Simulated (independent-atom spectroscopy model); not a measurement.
**Angle-resolved photoemission from 0.5 nm ZrO₂ on GaAs**

Calculated: angle-resolved photoelectron peak ratio of a uniform film on a substrate, with effective attenuation lengths from TPP-2M inelastic mean free paths (nominal band gaps) corrected for elastic scattering by the single-scattering albedo, Dirac-Hartree-Slater cross sections, magic-angle geometry in the dipole approximation. Angles are from the surface normal. Film ZrO₂ (5.66 g/cm³) on GaAs (5.32 g/cm³), photon energy 1253.6 eV, peaks O 1s (film) and As 3p3/2 (substrate).

Attenuation lengths: 1.24 nm for the film peak in the film, 1.78 nm for the substrate peak in the film and 1.98 nm in the substrate.

The ratio is R = R∞·[1 − exp(−d/(L_f cos θ))]/exp(−d/(L_s cos θ)), with L_f and L_s the first two lengths and R∞ = 1.845 the ratio of the bulk signals, which holds the third.

```
emission angle (°)  film/substrate ratio
                 0                 0.812
                10                 0.826
                20                 0.869
                30                 0.951
                40                  1.09
                45                  1.19
                50                  1.33
                55                  1.52
```
